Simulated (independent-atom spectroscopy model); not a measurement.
AlTlCl₄: X-ray fluorescence

Material: AlTlCl₄, density 3.506 g/cm³ (from a DFT-relaxed cell). Calculated with the Sherman equation for a thick sample under monochromatic light: primary fluorescence only, ideal detector. Only a fixed set of main lines is modelled (Kα, Kβ; from Sc Lℓ, Lη, Lα, Lβ1-4,6,15, Lγ1-3; from Gd Mα and Mβ, which are rough), and Siegbahn partners within 80 eV are merged at their weighted mean. Lines under 1 keV or 0.3 % are left out.

Conditions: 15 keV photons, incidence 90°, take-off 30° from the surface.

```
energy (keV)  assignment  relative intensity  depth (μm)
       2.270    Tl Mα1,2                 2.7         1.8
       2.362       Tl Mβ                 1.8         2.0
       2.622    Cl Kα1,2                0.56         1.0
       8.953       Tl Lℓ                 4.5         8.5
      10.172      Tl Lα2                11.2          11
      10.268      Tl Lα1               100.0          11
      10.994       Tl Lη                 2.2          12
      11.812      Tl Lβ6                 1.8          14
      12.213      Tl Lβ1                94.6          14
      12.269   Tl Lβ2,15                28.0          14
      14.291      Tl Lγ1                15.8          12
```

The depth is the 1/e sampling depth of each line in this geometry.

No peak is listed for Al: its lines are not excited, lie outside the range or fall under the cut.
